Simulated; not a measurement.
Formation energies at 0 K from the unnamed program at the r²SCAN level (PAW), against the elements in the same set-up, with no fitted corrections:

```csv
phase,ΔH_f (eV/atom)
"SnPd, Pnma (Sn on 4c, Pd on 4c)",-0.511
"Sn3Pd, Cu3Au type (hypothetical)",0.103
"Sn4Pd, Ccce (Sn on 16i, Pd on 4b)",-0.151
```

Problem. Is SnPd3, Cu3Au type stable against these phases and the elements? Estimate its formation energy too.

Solution. Its ΔH_f is -0.508 eV/atom. The lowest competing mixture is 0.50 SnPd + 0.50 Pd (fractions of atoms) at -0.256 eV/atom, so it lies well below it and is stable within this set. The full set behind this holds at least three quarters of the ordered compounds of these elements in the selection from the Crystallography Open Database that was checked; others could change the result.

Standing as an ambient phase not checked: SnPd3, Cu3Au type; SnPd, Pnma (Sn on 4c, Pd on 4c); Sn4Pd, Ccce (Sn on 16i, Pd on 4b). Sn3Pd in the Cu3Au type is a hypothetical cell: the database entry behind it is atokite, a SnPd3 mineral, filed with the two elements swapped. All cells were relaxed under the symmetry of their starts (and spin orders); stability against distortions was not tested throughout. Rows with no word on spin ran without spin polarisation. Spin–orbit coupling is left out wherever it is not named.

Potentials: the later of the program's two PAW sets.

Formation energies count from the lowest solids of the elements computed at the same level, not from gases.
